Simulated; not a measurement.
AgI (zinc blende, F-43m) under volume change, PBEsol (plane waves, PAW), scaled uniformly.

```
V (Å³/atom)  E − E(relaxed) (meV/atom)  P (GPa)  gap on the k-mesh (eV)
-----------  -------------------------  -------  ----------------------
30.523                            35.6     4.17                    1.19
31.529                               ?        ?                       ?
32.535                             3.5     1.14                    1.20
33.541                             0.0     0.00                    1.20
34.548                             3.0    -0.93                    1.20
35.554                            11.4    -1.70                    1.21
36.560                               ?        ?                       ?
```

Problem. Fill in the missing entries.

Solution. 
- 36.560, E − E(relaxed) (meV/atom): 24.1
- 36.560, P (GPa): -2.34
- 36.560, gap on the k-mesh (eV): 1.21
- 31.529, E − E(relaxed) (meV/atom): 14.8
- 31.529, P (GPa): 2.51
- 31.529, gap on the k-mesh (eV): 1.19

Problem. What does a third-order Birch–Murnaghan fit give for V₀, B₀ and B′?

Solution. V₀ = 33.54 Å³/atom, B₀ = 34.2 GPa, B′ = 5.4.

The cell was relaxed with PBEsol under the symmetry of its start. The run is not spin-polarised. Scalar-relativistic: spin–orbit coupling is off unless named, which matters more the heavier the elements.

Potentials: the later of the program's two PAW sets.
